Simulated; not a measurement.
## Is this Hf5F stable against decomposition?

Theory: DFT PBE, scalar-relativistic, plane waves, PAW. All cells share a 420 eV cutoff and Γ-centred k meshes spaced at most about 0.3 Å⁻¹ (about 0.25 or finer for metals, 2π included). No spin polarisation.

Formation energies are uncorrected and refer to the elements' standard structures at the same level (F₂ as a molecule).

All energies are static (0 K, no zero-point motion). These runs have no spin–orbit coupling, which can matter for Hf. A magnetic state wasn't ruled out in cells without spin, among them Hf5F P-6m2.

The competitors are the elements and 1 reference phase of this chemical system (from databases or known types: HfF4), relaxed at the same level; other known phases may be missing.

The candidate was reached from: MgCd5 type (P-6m2).

```yaml
crystal:
  lattice:
    - [3.18030, 0.00000, 0.00000]
    - [-1.59015, 2.75422, 0.00000]
    - [0.00000, 0.00000, 13.75890]
  atoms:
    - { symbol: Hf, position: [0.66667, 0.33333, 0.86491] }
    - { symbol: Hf, position: [0.00000, 0.00000, 0.68872] }
    - { symbol: Hf, position: [0.66667, 0.33333, 0.50000] }
    - { symbol: Hf, position: [0.00000, 0.00000, 0.31128] }
    - { symbol: Hf, position: [0.66667, 0.33333, 0.13509] }
    - { symbol: F, position: [0.00000, 0.00000, 0.00000] }
```

Q: Is it stable, and against what?

A: Not stable. Its formation energy is -0.470 eV/atom. The lowest competing mixture at this composition is this:

```csv
phase,space group,source,share of atoms,ΔE_f (eV/atom)
Hf,-,element,0.7917,-0.0012
HfF4,C2/c (No. 15),Materials Project,0.2083,-3.710
```

The lowest database cell of Hf (-0.0012) lies slightly below the reference, hence the non-zero entry.

The mixture lies at -0.774 eV/atom, and the candidate lies 0.30 eV/atom above it. The candidate matches no cell in the subsets of the Crystallography Open Database and the Materials Project at hand. The margin is far too high for a likely synthesis.
